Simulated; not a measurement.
# Kick test of a cell of Li₃Rh

The cell was found from a structure generator's guess, not taken from experiment.

The calculation used DFT PBE, scalar-relativistic, plane waves, PAW. Plane waves to 420 eV, a k mesh through Γ of 18×12×10 on the computed 4-atom cell and Gaussian smearing (0.10 eV); no spin polarisation.

The cell below (4 atoms, space group Pmmm (No. 47)) is relaxed within its symmetry.

```
CELL_PARAMETERS angstrom
2.56540 0.00000 0.00000
0.00000 4.23851 0.00000
0.00000 0.00000 5.35088
ATOMIC_POSITIONS crystal
Li 0.00000 0.00000 0.78036
Li 0.50000 0.50000 0.50000
Li 0.00000 0.00000 0.21964
Rh 0.50000 0.50000 0.00000
```

For the test a repeat of it with 8 atoms (edges 2.57, 4.24, 10.70 Å) was strained at random (σ = 1.5 % a component), the atoms were moved at random (σ = 0.05 Å), and all was relaxed again on a coarse 8×6×2 mesh (in the run’s order of axes) with 0.20 eV smearing, with no symmetry imposed.

Question: Is the structure stable against such a distortion?

Answer: It doesn't return. The energy falls by 14 meV/atom on that mesh, the volume changes by -1.3 %, and the end has space group P2/m (No. 10) at a loose tolerance. Relaxed again on an 18×10×10 mesh with 0.10 eV smearing, the new structure lies 17 meV/atom below the first (mesh in the axes of the run's cell; the cell below is made exact in the group named). Space group P2/m (No. 10), monoclinic, a = 2.565 Å, b = 4.385 Å, c = 5.132 Å, β = 98.0°. Li on a site of symmetry m has 1 Li at 2.36 Å, 4 Li at 2.57–2.69 Å, 2 Rh at 2.65 Å, 2 Rh at 2.94 Å and 5 Li at 2.99–3.22 Å; Li on a site of symmetry 2/m is surrounded by 6 Li at 2.57–2.69 Å, 2 Rh at 2.71 Å, 2 Rh at 3.02 Å and 4 Li at 3.22 Å; Rh has 2 Rh at 2.57 Å, 6 Li at 2.65–2.71 Å and 6 Li at 2.94–3.02 Å.

```
CELL_PARAMETERS angstrom
2.56540 0.00000 0.00000
0.00000 4.38515 0.00000
-0.71052 0.00000 5.08257
ATOMIC_POSITIONS crystal
Li 0.81651 0.00000 0.77650
Li 0.00000 0.50000 0.50000
Li 0.18349 0.00000 0.22350
Rh 0.50000 0.50000 0.00000
```

Wall-clock times, where recorded: PBE single point (8 atoms), 8.3 s; PBE cell relaxation (3 runs, 4 to 8 atoms), 2.4 to 5.2 min each. They ran on one thread of Arm Neoverse V1. Launch command: `dft run input.yaml --threads 1 --pin off --max-ram 2048MiB --backend cpu --events-out ev --progress --plain --runs-dir out`. This isn't a like-for-like benchmark. The hosts were shared, so the times are rough. The program was a development build.
